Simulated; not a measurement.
AlGaAs2:
```yaml
crystal:
  lattice:
    - [2.00599, 1.15816, 6.54973]
    - [-2.00599, 1.15816, 6.54973]
    - [0.00000, -2.31632, 6.54973]
  atoms:
    - { symbol: Al, position: [0.99971, 0.99971, 0.99971] }
    - { symbol: Ga, position: [0.50020, 0.50020, 0.50020] }
    - { symbol: As, position: [0.12487, 0.12487, 0.12487] }
    - { symbol: As, position: [0.62524, 0.62524, 0.62524] }
```

Relaxed with r²SCAN. Special points in fractions of this cell's reciprocal vectors: Γ (0.000, 0.000, 0.000); T (0.500, 0.500, 0.500); H2 (0.812, 0.188, 0.500); H0 (0.500, -0.188, 0.188); L (0.500, 0.000, 0.000); S0 (0.344, -0.344, 0.000); S2 (0.656, 0.000, 0.344); F (0.500, 0.000, 0.500).

Task: List the band energies nearest the valence-band maximum at these points for r²SCAN in a plane-wave PAW code.

Result: In eV from the valence-band maximum; about four levels below and three above (degenerate sets whole), none deeper than 8.9 eV; points with the same levels are listed once.

| k | below | above |
|---|---|---|
| Γ | -1.04 -1.04 -0.02 0.00 0.00 | 1.34 2.46 4.36 4.36 4.36 |
| T | -0.76 -0.76 -0.45 -0.45 | 2.03 2.85 5.05 5.05 |
| H2 | -3.61 -3.52 -1.98 -1.95 | 2.75 3.28 5.87 |
| L | -3.12 -2.93 -1.93 -1.83 | 2.65 2.83 5.28 |
| S0 | -3.82 -3.38 -2.16 -1.87 | 2.62 4.15 4.74 |
| F | -2.50 -2.49 -1.02 -1.02 | 1.65 1.82 2.60 |

Space group R3m. The workflow started from a Materials Project entry (that database holds measured and hypothetical structures alike); the Crystallography Open Database copy checked does not list it. With Al and Ga taken as one species the cell has the higher symmetry F-43m, so it may be an ordered model of a mixed-site phase. Whether it is the stable phase at ambient conditions was not checked. The r²SCAN relaxation kept the symmetry of its start; whether a distortion lowers the energy is not shown. Scalar-relativistic: spin–orbit coupling is off unless named, which matters more the heavier the elements.

Potentials: the later of the program's two PAW sets.
